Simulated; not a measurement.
Given:

BeTe:
Space group F-43m (No. 216); a = b = c = 5.6571 Å, α = β = γ = 90.00°

```csv
atom,site,symmetry,x,y,z
Te,4c,-43m,0.2500,0.2500,0.2500
Be,4a,-43m,0.0000,0.0000,0.0000
```
(The calculation used a cell of 2 atoms; values per cell refer to that cell.)

This is the r²SCAN-relaxed structure.

Problem. All from r²SCAN (plane waves, PAW), unless another level is named. Predict the Bader charges.

Solution. Te -1.55, Be +1.55 e.

Problem. And the static dielectric constant ε0 (ions relaxed, cell fixed)?

Solution. 8.18.

Problem. What about the Born charges (a third of the trace)?

Solution. Te -1.44, Be +1.44 e.

Problem. Give the largest static χ(2) component.

Solution. 16 pm/V.

Problem. What about the electronic dielectric constant ε∞ (DFPT)?

Solution. 6.88.

The r²SCAN relaxation kept the symmetry of its start; of distortions, only those at the zone centre were tested. Spin–orbit coupling is left out wherever it is not named.

Potentials: the later of the program's two PAW sets.
